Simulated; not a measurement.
The current through a thin insulator falls as exp(−2kd), with k the slowest decay constant of states in the gap.

The yardstick is α-quartz SiO2. The Fermi level is put at mid-gap. Of the planes computed for each crystal, the one with the slowest decay is listed. Wanted: the thickness for 4 decades of attenuation, and how many decades a 1.5 nm film gains over the reference.

Where the numbers come from (unnamed code with an older set of its potentials): plane, in the cell as filed, gap, decay constant k, slowest state: r²SCAN, complex band structure, on cells taken as filed or relaxed beforehand.

Whether these are the forms stable at ambient conditions was not checked: CsCa2Ta3O10 (P4/mmm, tP16); Na2CO3 (C2/m, mS24); BaTiB2O6 (R-3, hR10). Cells under pressure at the level used (negative: too large): CsCa2Ta3O10 (P4/mmm, tP16) −5 GPa, BaTiB2O6 (R-3, hR10) −5 GPa. Spin–orbit coupling is left out unless named; no shift is given for CsCa2Ta3O10 (P4/mmm, tP16), BaTiB2O6 (R-3, hR10).

```tsv
crystal	plane, in the cell as filed	gap on the mesh (eV)	k at mid-gap (1/Å)	planes computed	slowest state
α-quartz SiO2, reference	(111)	6.61	0.496	2	at Γ
CsCa2Ta3O10 (P4/mmm, tP16)	(001)	2.65	0.325	1	off Γ
Na2CO3 (C2/m, mS24)	(110)	4.91	0.496	3	at Γ
BaTiB2O6 (R-3, hR10)	(110)	2.83	0.354	3	at Γ
```

Model: decades per nm = 2k × 10 Å/ln 10 = 8.686 k; thickness = 4/(decades per nm); extra decades of a 1.5 nm film = 1.5 × (row − reference).

Question: Work out decades per nm, thickness and decades beyond the reference for BaTiB2O6 (R-3, hR10).

Answer: 
1. decades per nm: 8.686 × 0.354 = 3.075
2. thickness: 4/3.075 = 1.30 nm
3. decades beyond the reference: 1.5 × (3.075 − 4.308) = −1.8

Question: Put the candidates in order of decades per nm, highest first.

Answer: The same steps for every row:

| crystal | decades per nm | thickness (nm) | decades beyond the reference |
|---|---|---|---|
| α-quartz SiO2, reference | 4.308 | 0.93 | 0.0 |
| CsCa2Ta3O10 (P4/mmm, tP16) | 2.823 | 1.42 | −2.2 |
| Na2CO3 (C2/m, mS24) | 4.308 | 0.93 | 0.0 |
| BaTiB2O6 (R-3, hR10) | 3.075 | 1.30 | −1.8 |

Ranking by decades per nm, highest first: α-quartz SiO2 (4.308 ± 0.26) ≈ Na2CO3 (C2/m, mS24) (4.308 ± 0.26), BaTiB2O6 (R-3, hR10) (3.075 ± 0.18), CsCa2Ta3O10 (P4/mmm, tP16) (2.823 ± 0.17). The ± follows from allowances picked for this note (decay constant k 6 %), carried to first order and added in quadrature; ≈ joins neighbours closer than their two ± added in quadrature. At the edge of that rule, so that a last digit could turn the call: BaTiB2O6 (R-3, hR10) and CsCa2Ta3O10 (P4/mmm, tP16). On this figure 0 of 3 candidates do clearly better than the reference.

The gaps are the functional's own, as a rule smaller than measured ones, and k shrinks with them; planes not computed could decay more slowly; interface matching and symmetry filtering by the electrodes are not included. Where several phases of a formula are at hand, those over 0.1 eV/atom above the lowest were not drawn (by r²SCAN where it compared them, else by the largest value; a layered or molecular lowest phase counts only with a dispersion term); other phases could lie lower still. Crystals of Pb, Bi, Tl or Hg, those whose gap spin–orbit coupling moves by over 0.3 eV, and those of Te, I or Sb with no such test at hand were not drawn. The rows are a sample and no shortlist: familiar crystals first, some related and some not, whatever their agreement with measurement; tables with many equal figures were not kept. Limits of the draw: gap over 1 eV, primitive or conventional cells alone; no unfamiliar magnets, and cubic perovskites only if shown or known to be stable. As a rule kept out of such tables: 4f compounds, open-shell compounds run without a Hubbard term, cells found unstable in the tests at hand, cells close to a higher symmetry, and runs set to a pressure or over 12 % in volume from the crystal's fullest run.
